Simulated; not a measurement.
Relaxed-ion elastic tensor of CaI2 (CdI2 type, P-3m1) in GPa (Voigt order), the unnamed program at the PBE+D3(BJ) level (PAW); density 4.14 g/cm³, 39.27 Å³ per atom.

```json
[
 {"": "1", "1": "31.4", "2": "8.4", "3": "7.3", "4": "-2.7", "5": "0.0", "6": "0.0"},
 {"": "2", "1": "8.4", "2": "31.4", "3": "7.3", "4": "2.7", "5": "0.0", "6": "0.0"},
 {"": "3", "1": "7.3", "2": "7.3", "3": "18.9", "4": "0.0", "5": "0.0", "6": "0.0"},
 {"": "4", "1": "-2.7", "2": "2.7", "3": "0.0", "4": "5.9", "5": "0.0", "6": "0.0"},
 {"": "5", "1": "0.0", "2": "0.0", "3": "0.0", "4": "0.0", "5": "5.9", "6": "-2.7"},
 {"": "6", "1": "0.0", "2": "0.0", "3": "0.0", "4": "0.0", "5": "-2.7", "6": "11.5"}
]
```

Problem. Is the crystal mechanically stable?

Solution. Yes: the smallest eigenvalue of C is 4.9 GPa.

Problem. Work out the Voigt, Reuss and Hill averages.

Solution. K_V = 14.2, K_R = 13.3, K_H = 13.8; G_V = 8.6, G_R = 7.1, G_H = 7.8 GPa.

Problem. Give Young's modulus, Poisson's ratio, Pugh's ratio and the universal anisotropy index.

Solution. E = 9KG/(3K + G) = 19.8 GPa; ν = 0.26; K/G = 1.75 (near the Pugh limit of 1.75, no verdict); A_U = 5G_V/G_R + K_V/K_R − 6 = 1.09.

Problem. Estimate the sound speeds and the Debye temperature.

Solution. v_l = √((K + 4G/3)/ρ) = 2420 m/s, v_t = √(G/ρ) = 1380 m/s, mean 1530 m/s; Θ = (h/k)(3n/4πV)^(1/3) v_m = 134 K.

Problem. How much does each axis shrink under pressure?

Solution. Linear compressibilities β_i = Σ_j S_ij (j = 1 to 3): x 18, y 18, z 39 per TPa.

The first step of the workflow began from a Materials Project structure, measured or hypothetical; the Crystallography Open Database files this formula in space group No. 164, but the cells were not matched. Its standing as an ambient phase is unchecked. The cell was relaxed with PBE+D3(BJ) under the symmetry of its start; phonons on a q-mesh show no instability. Spin–orbit coupling is left out wherever it is not named.

Potentials: the later of the program's two PAW sets.
